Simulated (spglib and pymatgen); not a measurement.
Consider the following.

```yaml
crystal:
  lattice:
    - [4.40221, 0.00000, 0.00000]
    - [0.00000, 4.40221, 0.00000]
    - [0.00000, 0.00000, 4.40221]
  atoms:
    - { symbol: Fe, position: [0.86309, 0.63691, 0.36309] }
    - { symbol: Fe, position: [0.63691, 0.36309, 0.86309] }
    - { symbol: Fe, position: [0.36309, 0.86309, 0.63691] }
    - { symbol: Fe, position: [0.13691, 0.13691, 0.13691] }
    - { symbol: Si, position: [0.15870, 0.34130, 0.65870] }
    - { symbol: Si, position: [0.34130, 0.65870, 0.15870] }
    - { symbol: Si, position: [0.65870, 0.15870, 0.34130] }
    - { symbol: Si, position: [0.84130, 0.84130, 0.84130] }
```

Problem. Reduce this cell to its standard setting and name the space group.

Solution. Cubic, point group 23, Pearson symbol cP8; the primitive cell holds 8 atoms. Sites, in one of the equivalent choices of origin:

Space group P2₁3 (No. 198); a = b = c = 4.402 Å, α = β = γ = 90.00°

| atom | site | symmetry | x | y | z |
|---|---|---|---|---|---|
| Fe | 4a | .3. | 0.1369 | 0.1369 | 0.1369 |
| Si | 4a | .3. | 0.8413 | 0.8413 | 0.8413 |

The structure is the DFT-relaxed one (GGA, GGA+U or r2SCAN) of Materials Project entry mp-871. By spglib and pymatgen, symprec 0.01 Å.
